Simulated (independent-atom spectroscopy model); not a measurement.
## X-ray reflectivity of HfO₂ / ZrN / Al₂O₃

Calculated: specular X-ray reflectivity by Parratt recursion with Névot-Croce roughness and Henke factors; no beam divergence or background; θ is the grazing angle of incidence, not 2θ. Photon energy 10000 eV; layers from the top.

```tsv
layer	density (g/cm³)	thickness (nm)	roughness of its top (nm)
HfO₂	8.23	26.6	0.52
ZrN	6.77	3.46	0.13
Al₂O₃	3.95	substrate	0.88
```

(θ (°), log₁₀ R): (0.080, -0.03), (0.110, -0.05), (0.140, -0.06), (0.170, -0.08), (0.200, -0.10), (0.230, -0.14), (0.260, -0.21), (0.290, -0.41), (0.320, -0.84), (0.350, -1.08), (0.380, -1.43), (0.410, -1.49), (0.440, -1.78), (0.470, -1.94), (0.500, -1.95), (0.530, -2.23), (0.560, -2.39), (0.590, -2.30), (0.620, -2.49), (0.650, -2.83), (0.680, -2.69), (0.710, -2.68), (0.740, -3.01), (0.770, -3.21), (0.800, -2.99), (0.830, -3.04), (0.860, -3.43), (0.890, -3.52), (0.920, -3.30), (0.950, -3.39), (0.980, -3.76), (1.010, -3.81), (1.040, -3.63), (1.070, -3.71), (1.100, -4.01), (1.130, -4.10), (1.160, -3.98), (1.190, -4.02), (1.220, -4.23), (1.250, -4.37), (1.280, -4.34), (1.310, -4.33), (1.340, -4.43), (1.370, -4.60), (1.400, -4.71), (1.430, -4.65), (1.460, -4.63), (1.490, -4.80), (1.520, -5.06), (1.550, -5.00), (1.580, -4.87), (1.610, -4.98), (1.640, -5.33), (1.670, -5.40), (1.700, -5.15), (1.730, -5.16), (1.760, -5.50), (1.790, -5.83), (1.820, -5.49), (1.850, -5.38)

The reflectivity stays below one half from 0.29° on. Away from its ends the grid shows 11 minima deeper than 0.02 in log₁₀ R, and log₁₀ R is -5.4 at 1.85°. Above the critical angle this step would barely resolve the fastest fringes.
